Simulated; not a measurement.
Input file for the program:

Input:
```yaml
crystal:
  lattice:
    - [0.0, 3.1690048751, 3.1690048751]
    - [3.1690048751, 0.0, 3.1690048751]
    - [3.1690048751, 3.1690048751, 0.0]
  atoms:
    - { symbol: Si, position: [0.0, 0.0, 0.0] }
    - { symbol: Mg, position: [0.25, 0.25, 0.25] }
    - { symbol: Mg, position: [0.75, 0.75, 0.75] }
kpoints:
  mp_grid: { grid: [8, 8, 8] }
hamiltonian:
  xc: r2scan
  pseudopotentials: { kind: paw }
scf:
  occupations: { method: fixed }
checkpoint: { read: static.run }
output: { bader: true, populations: true }
```

Output (shortened):

```
Pseudopotentials: kind: paw
Pseudopotential: Si, paw, valence charge 4
Pseudopotential: Mg, paw, valence charge 10
Functional definition: r2SCAN
Crystal: 3 atoms, lattice volume = 63.650 Å³
Basis set: ecut = 500 eV, 1639 PW (Γ), exchange–correlation on 144×144×144 points (64 copies of the dense FFT grid, shifted against one another)
Bands: 16, of which v1, the nominal top of the filled ones, is band 12 counted from 1 (11 counted from 0)
Symmetry: 48 space group operations
Space group: Fm-3m (ITA 225), of the structure as read, at distance tolerance 4.0e-5 Å
k-points: 29 of 512
PAW frozen core: Si, regenerated for the run's functional
PAW frozen core: Mg, regenerated for the run's functional
Initial density: read from a saved state, or passed on in memory by an earlier SCF of this step, an earlier step, the calling program or the single point that …
Stability of the state it starts from, as read at its close in the unpolarized treatment …
Initial wavefunctions: pseudopotential atomic-orbital guess
Eigensolver: davidson
Functional: x = r2scan, c = r2scan; τ floored in thin density (d = 2e-4 eV/Å³)
iter 1 solved again at ethr=3.12e-8 eV; its pass at ethr=3.10e-3 eV (dr2=7.49e-6 eV) is discarded
SCF iter   1: F=—  HF=-4492.488163 eV  |F-HF|=—  |Δ(HF+E_count)|=         —  Δρ=1.81e-7  dr2=3.02e-11  dr2_τ=3.31e-13  ethr=3.12e-8  ⟨swp⟩=3.2  Hψ=3440  notcnv=0  defer=48
all-band conjugate gradients solve this SCF's bands
preconditioner: auto → none
SCF iter   2: F=-4492.488163 eV  HF=-4492.488163 eV  |F-HF|=1.09e-11  |Δ(HF+E_count)|=   3.69e-9  Δρ=1.45e-7  dr2=1.65e-11  dr2_τ=3.54e-13  ethr=1.00e-12  ⟨swp⟩=7.8  Hψ=2017  notcnv=0
SCF 1 converged in 2 iterations: F = -4492.488163 eV  dr2 = 1.65e-11
SCF converged after 2 iterations
Free energy (F): -4492.488163 eV
Harris-Foulkes:  -4492.488163 eV  (|F-HF|=1.09e-11)
Internal energy: -4492.488163 eV  (E = F + TS)
E sigma→0 (E₀):  -4492.488163 eV
Fermi energy:    5.862645 eV
--- Per-component energies (eV) ---
  E_band       = -732.461983
  E_kinetic    = 190.109472
  E_local      = -3397.424088  (includes V_loc(G=0)·N_el)
  E_nonlocal   = 216.595093
  E_hartree    = 1234.008313
  E_xc         = -105.295256
  E_vxc        = -127.517341  (∫ρ·V_xc dr)
  E_paw        = -1112.023509  (= ΣΔE_a)
  E_vpaw       = -89.093030  (= ΣTr[D̂ρ^β])
  E_aug_tail   = 0.000002  (compensation charges beyond the density's cutoff)
  E_vtau       = 6.851434  (kinetic-family band-sum trace: ∫τ·v_τ [+ j·A + Jᵃ·Aᵃ] dr)
  E_ewald      = -1518.329341
  E_core_change = -0.128849  (= ΣΔE_core)
  E_smearing   =  0.000000  (= −TS)
  E_closure    =  0.000000  (closes the sum)
  Σ components = -4492.488163   (vs F -4492.488163, Δ=0.00e0)
  [band-id]    e_kinetic+e_local+e_nonlocal+2·e_hartree+e_vxc+e_vpaw+e_augmentation_tail+e_vtau = -732.461833   (vs E_band -732.461983, Δ=1.49e-4)
--- Band table (eV; the first three rows and the last of 29) ---
  k-point 0: bands = ["-72.9637", "-72.9605", "-38.0699", "-38.0699", "-38.0699", "-38.0543", "-38.0543", "-38.0543", "-3.6803", "5.8626", "5.8626", "5.8626", "8.3657", "8.7123", "8.7123", "8.7123"]
  k-point 1: bands = ["-72.9635", "-72.9606", "-38.0694", "-38.0693", "-38.0693", "-38.0550", "-38.0549", "-38.0549", "-3.5318", "4.7281", "5.7026", "5.7026", "8.3732", "8.9991", "8.9991", "9.6447"]
  k-point 2: bands = ["-72.9632", "-72.9609", "-38.0679", "-38.0677", "-38.0677", "-38.0569", "-38.0567", "-38.0567", "-3.1097", "3.0232", "5.4128", "5.4128", "8.0001", "9.1801", "9.1801", "11.2870"]
  k-point 28: bands = ["-72.9620", "-72.9620", "-38.0732", "-38.0729", "-38.0623", "-38.0623", "-38.0520", "-38.0519", "-1.5401", "2.1768", "2.1768", "3.1231", "8.8333", "9.8657", "9.8657", "10.2239"]
  band table: 16 of 16 bands, residual norms ≤ 1.0e-3 eV
--- Löwdin populations: 3 sites ---
  site symbol       q [e]
     0     Si      6.3482
     1     Mg      8.6592
     2     Mg      8.6592
  spilling = 0.013892 (of n_electrons = 24.000000)
--- Bader charges: 3 sites ---
  site symbol  charge [e]  shift [e]
     0     Si     -3.1112     0.0003
     1     Mg      1.5556     0.0002
     2     Mg      1.5556     0.0002
  shift: an alarm, by how much a part of what the PAW files miss would move the charge. Where it is large, compare
  with a run on PAW files of another source; a small one proves nothing
  estimated error of the sums over rays = 2.4e-4 e
```

Cost: roughly 40 core-seconds on shared cores.

Symmetry was held in the r²SCAN relaxation; phonons on a q-mesh show no instability.

Potentials: the later of the program's two PAW sets.

The program is a plane-wave DFT code.
